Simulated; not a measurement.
Given:

LiF:
Space group P6₃mc (No. 186); a = b = 3.081 Å, c = 4.787 Å, α = β = 90.00°, γ = 120.00°

```
atom  site  symmetry       x       y       z
----  ----  --------  ------  ------  ------
Li      2b       3m.  0.3333  0.6667  0.3824
F       2b       3m.  0.6667  0.3333  0.4926
```

This is the r²SCAN-relaxed structure.

**Question.** All from the unnamed program at the r²SCAN level (PAW), unless another level is named. Predict the static dielectric constant ε0 (ions relaxed, cell fixed).

**Answer.** 3.95 (xx = yy), 4.67 (zz).

**Question.** Give the largest static χ(2) component.

**Answer.** 0.89 pm/V.

**Question.** Predict the electronic dielectric constant ε∞ (DFPT).

**Answer.** 1.83 (xx = yy), 1.84 (zz).

**Question.** And the Bader charges?

**Answer.** Li +0.91, F -0.91 e.

Space group P6_3mc (wurtzite). The workflow started from a Materials Project entry (that database holds measured and hypothetical structures alike); the Crystallography Open Database copy checked does not list it. It is not the phase usual at ambient conditions (space group No. 225). The cell was relaxed with r²SCAN under the symmetry of its start; phonons on a q-mesh show no instability.

Potentials: the later of the program's two PAW sets.
